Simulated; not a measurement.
# Energy ranking of TiCrSi4 structures

The calculation used an electronic-structure code, DFT PBE, scalar-relativistic, plane waves, PAW. Settings: cutoff 420 eV, Γ-centred meshes spaced at most about 0.3 Å⁻¹, and about 0.25 Å⁻¹ or finer for metals (2π included), Gaussian smearing. Spin is collinear in cells that carry moments; the others ran without spin or lost their moments.

The zero of energy is the elements' standard structures at the same level; no fitted shifts are applied.

These are static total energies at zero pressure. Only the structures computed here compete, so a lower one can exist. The magnetic state reached may not be the lowest.

Invented guesses were relaxed alike, and ends that match in structure, energy and magnetic state were merged. ΔE counts from the first row. Coordination counts Si atoms around Cr and Ti (those within 1.25 times the shortest such distance or 1.15 times the sum of covalent radii). The ends were matched against large subsets of the Crystallography Open Database and the Materials Project, so a missing match doesn't prove that a structure is unreported.

```
#          reached from  type and space group  atoms  Å³/atom  coordination  ΔE (meV/atom)  gap on mesh (eV)           moments  in databases
1   GdYH4 type (P4/mmm)      P4/mmm (No. 123)      6     15.2    Ti 8, Cr 8              0              0.00  parallel, 1.0 μB      no match
2   TaVB4 type (P6/mmm)      P6/mmm (No. 191)      6     13.3  Ti 12, Cr 12            177              0.00              none      no match
3  MgCu4Sn type (F-43m)       F-43m (No. 216)      6     13.6  Ti 12, Cr 12            375              0.00  parallel, 2.5 μB      no match
```

The lowest: Space group P4/mmm (No. 123), tetragonal, a = 3.463 Å, c = 7.601 Å. Ti is surrounded by 8 Si at 2.64 Å; around Cr lie 8 Si at 2.50 Å; Si is surrounded by 4 Si at 2.45 Å, 2 Cr at 2.50 Å and 2 Ti at 2.64 Å. Its energy over the elements is −0.21 eV/atom. Whether it is stable depends on the other phases of the system, which aren't compared here. An observed structure of this formula, if there is one, may be missing.

```
CELL_PARAMETERS angstrom
3.46327 0.00000 0.00000
0.00000 3.46327 0.00000
0.00000 0.00000 7.60072
ATOMIC_POSITIONS crystal
Ti 0.50000 0.50000 0.50000
Cr 0.00000 0.00000 0.00000
Si 0.50000 0.00000 0.76208
Si 0.00000 0.50000 0.23792
Si 0.50000 0.00000 0.23792
Si 0.00000 0.50000 0.76208
```

The second: Space group P6/mmm (No. 191), hexagonal, a = 4.266 Å, c = 5.070 Å. Ti is surrounded by 2 Cr at 2.54 Å and 12 Si at 2.80 Å; Cr has 2 Ti at 2.54 Å and 12 Si at 2.74 Å; Si is surrounded by 4 Si at 2.42–2.46 Å, 1 Si at 2.65 Å, 3 Cr at 2.74 Å and 3 Ti at 2.80 Å. Counting Si atoms around Cr and Ti, the first has Ti 8, Cr 8 and the second has Ti 12, Cr 12. The first and the second both hold Si–Si nets. Cells relaxed within their symmetry can be saddle points. Some types were kept out of the candidates beforehand, so the set may lack a known form.
